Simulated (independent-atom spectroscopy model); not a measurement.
Calculated for a thin film: kinematic factor at the mean atomic weight, Rutherford cross section in the laboratory frame with L'Ecuyer screening, area = atoms × cross section. Energy loss, isotope splitting and nuclear resonances are left out, resolution is ideal, and atoms about as light as the ion give no peak. Conditions: 1 MeV ⁴He ions, scattering angle 150°.

Q: Every element of the compound shows at least one peak. Which elements are present, and in what ratio?

| energy (keV) | relative intensity |
| --- | --- |
| 731 | 20.9 |
| 765 | 7.3 |
| 828 | 100.0 |

In this model the signal per atom, relative to the largest, is 0.417 for the peak at 731, 0.584 for the peak at 765, 1.00 for the peak at 828.

A: Ti₄FeSe₈. Assignments: 731 Ti, 765 Fe, 828 Se. Intensity over signal per atom gives Ti 20.9/0.417 ≈ 50, Fe 7.3/0.584 ≈ 12, Se 100.0/1.00 ≈ 100, in the ratio 4 : 1 : 8.
